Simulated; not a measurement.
A run. Input:

Input:
```yaml
crystal:
  lattice:
    - [5.4141486471, 0.0, 0.0]
    - [0.0, 5.4141486471, 0.0]
    - [0.0, 0.0, 3.3033919547]
  atoms:
    - { symbol: Zr, position: [0.2965274248, 0.2965274248, 0.0] }
    - { symbol: Zr, position: [0.7034725752, 0.7034725752, 0.0] }
    - { symbol: Zr, position: [0.2034725752, 0.7965274248, 0.5] }
    - { symbol: Zr, position: [0.7965274248, 0.2034725752, 0.5] }
    - { symbol: N, position: [0.0, 0.0, 0.0] }
    - { symbol: N, position: [0.5, 0.5, 0.5] }
kpoints:
  mp_grid: { grid: [8, 8, 12] }
  band_path:
    path:
      - [[0.0, 0.0, 0.0], [0.0, 0.5, 0.0], [0.5, 0.5, 0.0], [0.0, 0.0, 0.0], [0.0, 0.0, 0.5], [0.0, 0.5, 0.5], [0.5, 0.5, 0.5], [0.0, 0.0, 0.5]]  # Γ-X-M-Γ-Z-R-A-Z
      - [[0.0, 0.5, 0.0], [0.0, 0.5, 0.5]]  # X-R
      - [[0.5, 0.5, 0.0], [0.5, 0.5, 0.5]]  # M-A
    npoints: 12
hamiltonian:
  xc: r2scan
  pseudopotentials: { kind: paw }
scf:
  n_extra_bands: 12
  convergence: { dr2_threshold: 0.0000000001 }
  occupations: { method: gaussian, width: 0.05 }
checkpoint: { write: metal.run }
output:
  forces: true
  stress: true
  eigenvalues: true
  cutoff_correction: 700 eV
  dos:
    e_range: [-15.0, 12.0]
    de: 0.05
    nscf_kmesh: { grid: [12, 12, 19] }
    projected: { site_lists: { cell: [N, Zr] } }
```

Output (shortened):

```
Pseudopotential: Zr, paw, valence charge 12
Pseudopotential: N, paw, valence charge 5
Functional definition: r2SCAN
Crystal: 6 atoms, lattice volume = 96.832 Å³
Basis set: ecut = 500 eV, 2457 PW (Γ), exchange–correlation on 160×160×100 points (64 copies of the dense FFT grid, shifted against one another)
Bands: 41, of which v1, the nominal top of the filled ones, is band 29 counted from 1 (28 counted from 0)
Symmetry: 16 space group operations
Space group: P42/mnm (ITA 136), of the structure as read, at distance tolerance 4.6e-5 Å
k-points: 105 of 768
SCF iter   1: F=—  HF=-17557.885622 eV  |F-HF|=—  |Δ(HF+E_count)|=         —  Δρ=1.56e-2  dr2=3.05e-1  dr2_τ=2.74e-1  ethr=1.77e-3  ⟨swp⟩=5.2  Hψ=16454  notcnv=0  defer=209
preconditioner: auto → Kerker (q_TF=auto, 2.505 Å⁻¹)
SCF iter   2: F=—  HF=-17558.052833 eV  |F-HF|=—  |Δ(HF+E_count)|=   1.67e-1  Δρ=7.78e-3  dr2=5.67e-2  dr2_τ=5.11e-3  ethr=5.26e-4  ⟨swp⟩=2.0  Hψ=7244  notcnv=0  defer=526
SCF iter   3: F=—  HF=-17558.052329 eV  |F-HF|=—  |Δ(HF+E_count)|=   5.03e-4  Δρ=2.88e-3  dr2=6.13e-3  dr2_τ=3.88e-4  ethr=9.77e-5  ⟨swp⟩=2.0  Hψ=5668  notcnv=0  defer=526
SCF iter   4: F=—  HF=-17558.053558 eV  |F-HF|=—  |Δ(HF+E_count)|=   1.23e-3  Δρ=8.21e-4  dr2=7.61e-4  dr2_τ=5.17e-5  ethr=1.06e-5  ⟨swp⟩=2.4  Hψ=5774  notcnv=0  defer=526
SCF iter   5: F=—  HF=-17558.053625 eV  |F-HF|=—  |Δ(HF+E_count)|=   6.70e-5  Δρ=3.48e-4  dr2=1.76e-4  dr2_τ=1.01e-5  ethr=1.31e-6  ⟨swp⟩=2.0  Hψ=5147  notcnv=0  defer=526
SCF iter   6: F=—  HF=-17558.053590 eV  |F-HF|=—  |Δ(HF+E_count)|=   3.51e-5  Δρ=6.25e-5  dr2=7.26e-6  dr2_τ=6.02e-8  ethr=3.04e-7  ⟨swp⟩=2.0  Hψ=4746  notcnv=0  defer=526
SCF iter   7: F=—  HF=-17558.053587 eV  |F-HF|=—  |Δ(HF+E_count)|=   2.82e-6  Δρ=1.90e-5  dr2=5.00e-7  dr2_τ=1.69e-8  ethr=1.25e-8  ⟨swp⟩=2.0  Hψ=5788  notcnv=0  defer=526
SCF iter   8: F=—  HF=-17558.053586 eV  |F-HF|=—  |Δ(HF+E_count)|=   1.25e-6  Δρ=1.72e-6  dr2=2.57e-9  dr2_τ=3.79e-10  ethr=8.62e-10  ⟨swp⟩=2.0  Hψ=6132  notcnv=0  defer=526
SCF iter  10: F=-17558.053586 eV  HF=-17558.053586 eV  |F-HF|=1.09e-11  |Δ(HF+E_count)|=  7.64e-11  Δρ=1.03e-7  dr2=1.06e-11  dr2_τ=1.15e-12  ethr=1.00e-12  ⟨swp⟩=8.2  Hψ=17676  notcnv=0
SCF 1 converged in 10 iterations: F = -17558.053586 eV  dr2 = 1.06e-11
NSCF: frozen V_eff on 111 k-points
NSCF: frozen V_eff on 280 k-points
SCF converged after 10 iterations
Free energy (F): -17558.053586 eV
Harris-Foulkes:  -17558.053586 eV  (|F-HF|=1.09e-11)
Internal energy: -17558.050215 eV  (E = F + TS)
E sigma→0 (E₀):  -17558.051901 eV
Entropy (-TS):   -0.003371 eV (-0.562 meV/atom)
Estimated correction to a cutoff of 700 eV: -0.016416 eV
Fermi energy:    15.023457 eV
--- Per-component energies (eV) ---
  E_band       = -332.222649
  E_kinetic    = 1597.473190
  E_local      = -2735.454462  (includes V_loc(G=0)·N_el)
  E_nonlocal   = 403.125465
  E_hartree    = 860.770177
  E_xc         = -745.748448
  E_vxc        = -1017.978945  (∫ρ·V_xc dr)
  E_paw        = -12139.700549  (= ΣΔE_a)
  E_vpaw       = -360.194418  (= ΣTr[D̂ρ^β])
  E_aug_tail   = 0.000069  (compensation charges beyond the density's cutoff)
  E_vtau       = 59.266089  (kinetic-family band-sum trace: ∫τ·v_τ [+ j·A + Jᵃ·Aᵃ] dr)
  E_ewald      = -4797.797563
  E_core_change = -0.718096  (= ΣΔE_core)
  E_smearing   = -0.003371  (= −TS)
  E_closure    = 0.000000  (closes the sum)
  Σ components = -17558.053586   (vs F -17558.053586, Δ=0.00e0)
  [band-id]    e_kinetic+e_local+e_nonlocal+2·e_hartree+e_vxc+e_vpaw+e_augmentation_tail+e_vtau = -332.222658   (vs E_band -332.222649, Δ=-8.79e-6)
--- Forces (eV/Å), atoms counted from 1 ---
  atom   1  Zr    -0.00010087    -0.00010087     0.00000000
  atom   2  Zr     0.00010087     0.00010087     0.00000000
  atom   3  Zr     0.00010087    -0.00010087     0.00000000
  atom   4  Zr    -0.00010087     0.00010087     0.00000000
  atom   5  N      0.00000000     0.00000000     0.00000000
  atom   6  N      0.00000000     0.00000000     0.00000000
  max |Σ_I F_I| component: 1.04e-17 eV/Å
--- Stress (GPa, compression-positive) ---
       -0.005055       0.000000       0.000000
        0.000000      -0.005055       0.000000
        0.000000       0.000000       0.000863
  P = ⅓ Tr σ = -0.0031 GPa (-0.031 kbar)
--- Band table (eV; the first three rows and the last of 105) ---
  k-point 0: bands = ["-35.4642", "-35.3177", "-35.3177", "-35.2576", "-13.6944", "-13.0945", "-12.9957", "-12.9957", "-12.7459", "-12.5671", "-12.4744", "-12.4744", "-12.3456", "-12.3421", "-12.3421", "-12.3147", "-1.3400", "0.2049", "8.8919", "8.8919", …
  k-point 1: bands = ["-35.4582", "-35.3152", "-35.3152", "-35.2585", "-13.6735", "-13.0789", "-12.9817", "-12.9817", "-12.7713", "-12.5798", "-12.5080", "-12.5080", "-12.3905", "-12.3480", "-12.3480", "-12.3253", "-1.2966", "0.1902", "8.9995", "8.9995", …
  k-point 2: bands = ["-35.4410", "-35.3084", "-35.3084", "-35.2617", "-13.6137", "-13.0336", "-12.9414", "-12.9414", "-12.8371", "-12.6248", "-12.5963", "-12.5963", "-12.5067", "-12.3688", "-12.3688", "-12.3570", "-1.1777", "0.1417", "9.2734", "9.2876", …
  k-point 104: bands = ["-35.3180", "-35.3180", "-35.2844", "-35.2844", "-13.4890", "-13.4890", "-13.1927", "-13.1927", "-12.6040", "-12.6040", "-12.5885", "-12.5885", "-12.5864", "-12.5864", "-12.4412", "-12.4412", "-0.5100", "-0.5100", "9.8249", "9.8249", …
```

Cost: around 2.2 core-minutes (rough) on shared cores.

Space group P4_2/mnm (anti-rutile). The first step of the workflow began from a Materials Project structure, measured or hypothetical; the Crystallography Open Database copy checked does not list it. Its standing as an ambient phase is unchecked. The cell was relaxed with r²SCAN under the symmetry of its start; its stability against distortions is not shown here. No spin polarisation was allowed. Scalar-relativistic: spin–orbit coupling is off unless named, which matters more the heavier the elements.

Potentials: the later of the program's two PAW sets.

The program is a plane-wave DFT code.
